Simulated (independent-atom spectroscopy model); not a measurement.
# Rb₃NbO₈: microprobe k-ratios

Material: Rb₃NbO₈, density 3.928 g/cm³ (from a DFT-relaxed cell). Simulated microprobe data: single-scattering Monte Carlo (8000 tracks, Dirac elastic cross sections, Joy-Luo stopping), k-ratios against notional pure-element standards, absorption on the way out, no fluorescence or Coster-Kronig feeding. H to Be give no line. Absorption of lines under 1 keV comes from tables that are poor there, so their k-ratios are uncertain by tens of per cent; lines near an edge of the matrix are ill-defined too.

Beam 5 keV at normal incidence, take-off angle 52.5°.

```
 line  mass share (%)  k-ratio  k / mass fraction  escaping fraction  mean depth (nm)
Rb Lα            53.7    0.466               0.87               0.97               63
Nb Lα            19.5    0.163               0.84               0.95               56
 O Kα            26.8    0.259               0.97               0.69               78
```

Run: 0.24 s of CPU time on 1 thread of Intel(R) Xeon(R) Processor @ 2.60GHz (shared host), peak memory 0.87 GiB. The time includes the standards where they had not yet been cached.
